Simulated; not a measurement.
Here is the system:

SiO2:
```cif
data_O4Si2
_chemical_formula_sum 'Si2 O4'
_space_group_name_H-M_alt 'P 1'
_space_group_IT_number 1
_cell_length_a 5.23349
_cell_length_b 5.23349
_cell_length_c 5.23349
_cell_angle_alpha 60.000
_cell_angle_beta 60.000
_cell_angle_gamma 60.000
loop_
_space_group_symop_operation_xyz
  'x, y, z'
loop_
_atom_site_label
_atom_site_type_symbol
_atom_site_fract_x
_atom_site_fract_y
_atom_site_fract_z
_atom_site_occupancy
Si1 Si 0.75000 0.75000 0.75000 1
Si2 Si 0.50000 0.50000 0.50000 1
O1 O 0.62500 0.62500 0.12500 1
O2 O 0.62500 0.12500 0.62500 1
O3 O 0.62500 0.62500 0.62500 1
O4 O 0.12500 0.62500 0.62500 1
```

This is the r²SCAN-relaxed structure.

Question: All from plane-wave PAW r²SCAN, unless another level is named. Predict the electron effective mass.

Answer: 0.60 mₑ (isotropic).

Question: Predict the formation energy from the elements (no fitted shifts).

Answer: -287 kJ/mol of atoms.

Question: Predict the weight of the conduction-edge state by species (Voronoi cells).

Answer: O 88 %, Si 12 %.

Question: Predict the weight of the valence-edge state by species (Voronoi cells).

Answer: O 98 %, Si 2 %.

Question: Predict the conduction-band minimum.

Answer: at Γ.

Question: Predict the valence-band maximum.

Answer: at L.

Space group Fd-3m. This is a known high-temperature phase of the composition, computed here at zero pressure and temperature. The cell was relaxed with r²SCAN under the symmetry of its start. At this level the phase is dynamically unstable (imaginary phonons). The references are the lowest solids computed at this level, not always the standard phases (solids in place of the gases).

Potentials: the later of the program's two PAW sets.

Edges and masses are those of Kohn–Sham bands, whose gap is no quasiparticle gap.
